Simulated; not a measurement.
## Calculated with an electronic-structure code: Cs$_{2}$C$_{3}$, settings compared

Launch command:

```bash
dft run input.yaml --threads 1 --pin off --max-ram 2560MiB --backend cpu --events-out ev --progress --plain --runs-dir out
```

input.yaml:

```yaml
crystal:
  lattice:
    - [-4.664852, 0.0, 4.415049]
    - [4.664852, 0.0, 4.415049]
    - [0.0, 7.016457, 4.415049]
  atoms:
    - { symbol: Cs, position: [0.75, 0.25, 0.5] }
    - { symbol: Cs, position: [0.25, 0.75, 0.5] }
    - { symbol: C, position: [0.1246, 0.1246, 0.1424] }
    - { symbol: C, position: [0.267, 0.267, 0.8576] }
    - { symbol: C, position: [0.8754, 0.8754, 0.8576] }
    - { symbol: C, position: [0.733, 0.733, 0.1424] }
    - { symbol: C, position: [0.8565, 0.8565, 0.287] }
    - { symbol: C, position: [0.1435, 0.1435, 0.713] }
    - { symbol: Cs, position: [0.71227, 0.28773, 0.0] }
    - { symbol: Cs, position: [0.28773, 0.71227, 0.0] }
  symmetry: { tolerance: 0.0003 }
kpoints:
  mp_grid: { grid: [3, 3, 3], shift: [0, 0, 0] }
magnetization:
  spin_polarized: false
scf:
  occupations: { method: fermi_dirac }
hamiltonian:
  pseudopotentials: { kind: paw }
  xc: r2scan
basis:
  ecutwfc: 500
output:
  forces: true
  stress: true
  eigenvalues: true
```

Origin of the cell: a known structure type with other elements, at an estimated volume, so it need not be a known compound.

The smearing width isn't typed, so it takes its default of 0.1 eV.

Output of this run (shortened):

```
Pseudopotentials: kind: paw
Pseudopotential: Cs, paw, valence charge 9, recommended cutoff 500 eV (meta_gga), Cs.paw
Pseudopotential: C, paw, valence charge 4, recommended cutoff 500 eV (meta_gga), C.paw
Functional definition: r2SCAN
  exchange = r2scan_x(k0 = k0, k1 = k1, a1 = a1)
  correlation = r2scan_c
Crystal: 10 atoms, lattice volume = 289.016 Å³
Basis set: ecut = 500 eV, 7345 PW (Γ), exchange–correlation on 192×192×256 points (64 copies of the dense FFT grid, shifted against one another)
Bands: 40, of which v1, the nominal top of the filled ones, is band 30 counted from 1 (29 counted from 0)
Symmetry: 8 space group operations
Space group: Fmmm (ITA 69), of the structure as read, at distance tolerance 2.0e-3 Å
[… 7 lines left out …]
Initial density: superposition of atomic densities (neutral atoms: chi_scale 0, normalization atom), corrected by the library's trained network
Functional: x = r2scan, c = r2scan; τ floored in thin density (d = 2e-4 eV/Å³)
SCF iter   1: F=—  HF=-24233.630253 eV  Δρ=5.93e-3  dr2=8.10e-2  dr2_τ=3.43e-2  defer=10
SCF iter   2: F=—  HF=-24233.678342 eV  Δρ=1.77e-3  dr2=8.24e-3  dr2_τ=6.75e-4  defer=14
SCF iter   3: F=—  HF=-24233.680028 eV  Δρ=7.19e-4  dr2=1.54e-3  dr2_τ=4.98e-5  defer=14
SCF iter   4: F=—  HF=-24233.680300 eV  Δρ=3.56e-4  dr2=3.03e-4  dr2_τ=1.25e-5  defer=14
SCF iter   5: F=—  HF=-24233.680329 eV  Δρ=1.42e-4  dr2=5.96e-5  dr2_τ=2.47e-6  defer=14
SCF iter   6: F=—  HF=-24233.680489 eV  Δρ=3.50e-5  dr2=2.44e-6  dr2_τ=1.05e-7  defer=14
SCF iter   7: F=—  HF=-24233.680490 eV  Δρ=1.65e-5  dr2=8.73e-7  dr2_τ=1.69e-8  defer=14
SCF iter   8: F=—  HF=-24233.680491 eV  Δρ=6.03e-6  dr2=1.48e-7  dr2_τ=1.54e-9  defer=14
SCF iter   9: F=-24233.680491 eV  HF=-24233.680491 eV  Δρ=2.37e-6  dr2=3.03e-8  dr2_τ=2.43e-10
SCF 1 converged in 9 iterations: F = -24233.680491 eV  dr2 = 3.03e-8
SCF converged after 9 iterations
Free energy (F): -24233.680491 eV
Harris-Foulkes:  -24233.680491 eV  (|F-HF|=2.30e-8)
Internal energy: -24233.287237 eV  (E = F + TS)
E sigma→0 (E₀):  -24233.483864 eV
Entropy (-TS):   -0.393254 eV (-39.325 meV/atom)
Fermi energy:    4.041554 eV
--- Per-component energies (eV) ---
  E_band       = -256.155979
  E_kinetic    = 1020.386261
  E_local      = -1669.773115  (includes V_loc(G=0)·N_el)
  E_nonlocal   = 277.235875
  E_hartree    = 541.830699
  E_xc         = -910.403691
  E_vxc        = -909.780360  (∫ρ·V_xc dr)
  E_paw        = -20967.513526  (= ΣΔE_a)
  E_vpaw       = -105.197623  (= ΣTr[D̂ρ^β])
  E_aug_tail   = 0.000008  (compensation charges beyond the density's cutoff)
  E_vtau       = 47.312982  (kinetic-family band-sum trace: ∫τ·v_τ [+ j·A + Jᵃ·Aᵃ] dr)
  E_ewald      = -2525.100622
  E_core_change = 0.050874  (= ΣΔE_core)
  E_smearing   = -0.393254  (= −TS)
  Σ components = -24233.680491   (vs F -24233.680491, Δ=0.00e0)
--- Forces (eV/Å), atoms counted from 1 ---
  atom   1  Cs     0.000000    -0.000000    -0.000000
[… 4 lines left out …]
  atom   6  C     -0.000000    -2.088690     3.565874
  atom   7  C      0.000000    -4.083243    -0.000000
  atom   8  C      0.000000     4.083243     0.000000
  atom   9  Cs     0.374790     0.000000     0.000000
  atom  10  Cs    -0.374790    -0.000000    -0.000000
  max |Σ_I F_I| component: 4.44e-16 eV/Å
--- Stress (GPa, compression-positive) ---
       -0.515835      -0.000000       0.000000
       -0.000000     -13.589154      -0.000000
        0.000000      -0.000000     -13.531915
  P = ⅓ Tr σ = -9.2123 GPa (-92.123 kbar)
```

The same input was run again with these changes:

1. `crystal.symmetry` { tolerance: 0.0003 } → { detect: false }; `kpoints.mp_grid.shift` [0, 0, 0] → [0.5, 0.5, 0.5]; typed moments: none
2. `hamiltonian.dispersion` default → d3bjatm; `scf.initial_density.chi_scale` default → 0.1
3. `kpoints.mp_grid.grid` [3, 3, 3] → [1, 1, 1]; `scf.eigensolver.kind` default → davidson; `basis.precision` default → f64
4. `hamiltonian.hubbard` default → { sites: [{ species: Cs, l: f, u_eff: 30.0 }] }; `scf.max_iter` default → 75

```tsv
run	end	SCF iterations	P (GPa)	max force component (eV/Å)	moment (μB)	ΔE(σ→0) (meV/atom)
base	converged	9	-9.21	4.083	–	0
1	converged	9	-9.22	4.094	–	0.23
2	converged	11	-9.49	4.084	–	–
3	converged	9	-8.68	4.396	–	97.03
4	input refused	0	–	–	–	–
```

Energies are compared only where functional, datasets, charge and starting cell are the same.

Not properties of the system: run 3 (too coarse or loose: `kpoints.mp_grid.grid` = [1, 1, 1]).

Caveats of the base run: the k mesh is coarse if the cell is a metal.

The base run ran for 21 s on 1 thread of Arm Neoverse V2, with other jobs on the host, peak memory 1.1 GiB, from the program's own first density.
